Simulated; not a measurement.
hypothetical Sb (diamond)

```xyz
2
Lattice="0.0000 3.4336 3.4336 3.4336 0.0000 3.4336 3.4336 3.4336 0.0000" Properties=species:S:1:pos:R:3 pbc="T T T"
Sb     5.1504     5.1504     5.1504
Sb     3.4336     3.4336     3.4336
```

Method: PBEsol (plane waves to 420 eV, PAW, scalar-relativistic). DFPT wavenumbers on a 12×12×12 k mesh, in cm⁻¹ and rounded to 5; i marks imaginary ones, q is in fractions of the reciprocal vectors of the cell shown, and the three acoustic modes at Γ are left out. The program warned that its band solver left a few bands short of their tolerance. Sb was placed on the diamond prototype; in this space group it isn't among the measured cells at hand, so it is a hypothetical phase, unless it forms under other conditions; the measured ambient cells at hand have space group No. 166. Sb was relaxed with its symmetry unable to fall. Spin-orbit coupling is left out, though Sb is heavy.

Q: Does any mode at Γ, L = (0.5, 0.0, 0.0), X = (0.5, 0.5, 0.0) come out imaginary?

A: Unstable at this level: the lowest mode is 20i cm⁻¹ at X = (0.5, 0.5, 0.0).

Q: List the wavenumbers at Γ, L = (0.5, 0.0, 0.0), X = (0.5, 0.5, 0.0), with degeneracies.

A: 
| q | wavenumbers (cm⁻¹) |
|---|---|
| Γ | 145 (×3) |
| L = (0.5, 0.0, 0.0) | 15i (×2), 65, 105, 125 (×2) |
| X = (0.5, 0.5, 0.0) | 20i (×2), 85 (×2), 90 (×2) |
